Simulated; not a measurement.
# Convex hull of Zr–Os

Theory: DFT PBE, scalar-relativistic, plane waves, PAW. All cells share a 420 eV cutoff and Γ-centred k meshes spaced at most about 0.3 Å⁻¹ (about 0.25 or finer for metals, 2π included). No spin polarisation.

The zero of energy is the elements' standard structures at the same level; no fitted shifts are applied.

All energies are static (0 K, no zero-point motion). For metals, differences of a few meV/atom aren't resolved. Spin–orbit coupling, which can matter for Os, is left out.

Database cells and invented structures were relaxed alike (other known phases may be missing); the table has the lowest at each composition (cells that fell apart into unbonded atoms are left out). Materials Project cells can be hypothetical. The lowest database cell of Zr (-0.001) lies slightly below the reference, and the hull starts from that value.

```tsv
phase	lowest structure	reached from	V (Å³/atom)	ΔE_f (eV/atom)	above hull (eV/atom)	gap on mesh (eV)
Zr11Os4	Fm-3m (No. 225)	a Materials Project cell	20.5	-0.300	0.000	0.00
Zr2Os	Pn-3m (No. 224)	Au2S type (Pn-3m)	30.1	1.361	1.731	0.00
ZrOs	Pm-3m (No. 221)	a cell as deposited in COD	17.7	-0.546	0.000	0.00
ZrOs2	P6_3/mmc (No. 194)	a cell as deposited in COD	17.0	-0.391	0.000	0.00
```

On the hull of the phases computed: Zr11Os4, ZrOs, ZrOs2. The deepest is ZrOs at -0.546 eV/atom. Within 10 meV/atom of the hull, too near to call: Zr11Os4.

Zr2Os in this cell would release 1.73 eV/atom by parting into 28.6 % ZrOs + 71.4 % Zr11Os4 (shares of atoms). Some structure types and database cells were kept out of the candidates from the start, so a known form may be missing.
